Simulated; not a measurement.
Consider the following.

Mg3SnO:
```
CELL_PARAMETERS angstrom
      4.39132     0.00000     0.00000
      0.00000     4.39132     0.00000
      0.00000     0.00000     4.39132
ATOMIC_POSITIONS crystal
  Sn 0.00000 0.00000 0.00000
  O  0.50000 0.50000 0.50000
  Mg 0.50000 0.50000 0.00000
  Mg 0.50000 0.00000 0.50000
  Mg 0.00000 0.50000 0.50000
```

This is the PBE-relaxed structure.

All from the unnamed program at the PBE level (PAW), unless another level is named. Give the density of states at the Fermi level.

0.10 states/eV per atom (mean over ±0.08 eV).

And the formation energy from the elements (no fitted shifts)?

-1022 meV/atom.

And the gap with spin–orbit coupling?

none (metallic).

Space group Pm-3m (anti-perovskite). The start of the workflow was typed in or built on a structure type; neither database checked (COD, Materials Project) lists it. Its standing as an ambient phase is unchecked. Symmetry was held in the PBE relaxation; whether a distortion lowers the energy is not shown. The references are the lowest solids computed at this level, not always the standard phases (solids in place of the gases). Spin–orbit coupling is left out wherever it is not named.

Potentials: the later of the program's two PAW sets.
